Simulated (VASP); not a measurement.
System: ErSi2Ni2 (parent space group No. 139, strained and rattled), 5 atoms in the cell.

The calculation used PBE, plane waves, PAW potentials of the _GW family (_h or standard files for f elements) in VASP.

Cutoff 430 eV; potentials Er_h Ni_sv_GW Si_GW; PREC = Accurate; k-mesh 3×3×3 Γ-centred; Fermi–Dirac smearing of 0.15 eV; no spin polarisation; no spin–orbit coupling.

```xyz
5
Lattice="3.9848 0.0175 0.0070 0.0175 3.9623 -0.0063 -1.9926 -1.9975 4.7559" Properties=species:S:1:pos:R:3:forces:R:3 pbc="T T T" pressure_GPa=0.05
Er    0.5137    1.4314    2.7514   -0.1213    0.3599   -0.2917
Ni    2.4840    1.4474    0.3064    0.1495    0.4755    0.3933
Ni    0.5257    3.5480    0.3055   -0.3763   -0.7185    0.4719
Si    2.4360   -0.4625    1.5183    0.5696   -0.5711   -0.0442
Si   -1.4792   -0.5020    3.9576   -0.2215    0.4541   -0.5293
```

Forces are in eV/Å.

```
Largest force        : 0.938 eV/Å on Ni3
Free energy TOTEN    : -31.7495 eV
Valence electrons    : 66
Irreducible k-points : 14
```

VASP prints the stress at a fixed plane-wave basis, so it holds the Pulay stress of this cutoff.

The k-mesh is coarse, so these values belong to this mesh and can lie far from the converged ones. The open f shell is treated without spin here, so this is a model state and not the ground state. At or near VASP's default cutoff a basis error can pull the printed pressure down, by about 1 GPa or less for soft potentials and by 10 GPa or more for hard ones such as O, N and F, so even its sign can be wrong.
